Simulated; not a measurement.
One crystal and one scan (energy against volume) at two levels, PBE (plane waves to 420 eV, PAW, scalar-relativistic) and r2SCAN (plane waves to 500 eV, PAW, scalar-relativistic), each from its own relaxed cell and on its own mesh. The cell shown is that of PBE.

Cs2SnI6 (K2PtCl6 type, space group Fm-3m)

```
CELL_PARAMETERS angstrom
      0.00000     6.01654     6.01654
      6.01654     0.00000     6.01654
      6.01654     6.01654     0.00000
ATOMIC_POSITIONS crystal
  Cs 0.25000 0.25000 0.25000
  Cs 0.75000 0.75000 0.75000
  Sn 0.00000 0.00000 0.00000
  I  0.75807 0.24193 0.24193
  I  0.24193 0.75807 0.75807
  I  0.24193 0.75807 0.24193
  I  0.75807 0.24193 0.75807
  I  0.24193 0.24193 0.75807
  I  0.75807 0.75807 0.24193
```

E(V) scan at fixed shape, V₀ the volume above. The atoms relax within the cell's symmetry.

The energy includes the smearing's −TS. Cs2SnI6 was relaxed with its symmetry unable to fall. Spin-orbit coupling is left out, though I is heavy. Percentages come from the unrounded values.

Results of PBE:

```
Quantity                                                   Result
---------------------------------------------------------  ------
Lattice constant a (Å)                                      12.03
Band gap of the relaxed cell, no spin-orbit coupling (eV)    0.25
Bulk modulus B₀ (third-order Birch-Murnaghan fit) (GPa)       7.0
```

Q: What does r2SCAN give for the same quantities?

A: 
| quantity | r2SCAN | PBE − r2SCAN |
|---|---|---|
| Lattice constant a (Å) | 11.84 | +0.19 (+1.6 %) |
| Band gap of the relaxed cell, no spin-orbit coupling (eV) | 0.46 | -0.21 (-46 %) |
| Bulk modulus B₀ (third-order Birch-Murnaghan fit) (GPa) | 10.1 | -3.1 (-31 %) |

PBE gives the higher value for: lattice constant a. PBE gives the lower value for: band gap of the relaxed cell, no spin-orbit coupling; bulk modulus B₀. Neither level is exact: the differences show how much the result hangs on the functional.

(A scan under strain: stresses follow from slopes of the energy per volume, elastic moduli from its curvatures.)
